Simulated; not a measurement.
An input:

Input:
```yaml
crystal:
  lattice:
    - [5.9243010672, -4.6280800124, 0.0]
    - [5.9243010672, 4.6280800124, 0.0]
    - [0.0, 0.0, 9.35460218]
  atoms:
    - { symbol: K, position: [0.74975178, 0.74975178, 0.5] }
    - { symbol: K, position: [0.25024822, 0.25024822, 0.5] }
    - { symbol: K, position: [0.75024822, 0.75024822, 0.0] }
    - { symbol: K, position: [0.24975178, 0.24975178, 0.0] }
    - { symbol: K, position: [0.2484017453, 0.7515982547, 0.2514032433] }
    - { symbol: K, position: [0.7515982547, 0.2484017453, 0.7485967567] }
    - { symbol: K, position: [0.2515982547, 0.7484017453, 0.7514032433] }
    - { symbol: K, position: [0.7484017453, 0.2515982547, 0.2485967567] }
kpoints:
  mp_grid: { grid: [6, 6, 5] }
basis: { xc_grid: 2 }
hamiltonian:
  xc: lda
  pseudopotentials: { kind: paw }
scf:
  occupations: { method: gaussian, width: 0.1 }
relax:
  f_tol: 0.01
  max_steps: 60
  cell: { stress_tol: 0.004 }
output: { eigenvalues: true }
```

### Question
How many symmetry operations and irreducible k-points will the run report?

### Answer
8 operations, 39 of 180 k-points.

### Question
With a cutoff of 420 eV, how many plane waves at Γ?

### Answer
10007.

It took very roughly 9 core-minutes on shared server cores.

The relaxed crystal has space group Immm (body-centred orthorhombic) and is very nearly tetragonal; the input cell above is a less symmetric orthorhombic one. The first step of the workflow began from a Materials Project structure, measured or hypothetical; the Crystallography Open Database copy checked does not list it. It is not the phase usual at ambient conditions (space group No. 229). The LDA relaxation kept the symmetry operations of its start and gained further ones; the stability of the result against distortions is not shown here.

Potentials: the later of the program's two PAW sets.

The program is a plane-wave DFT code.
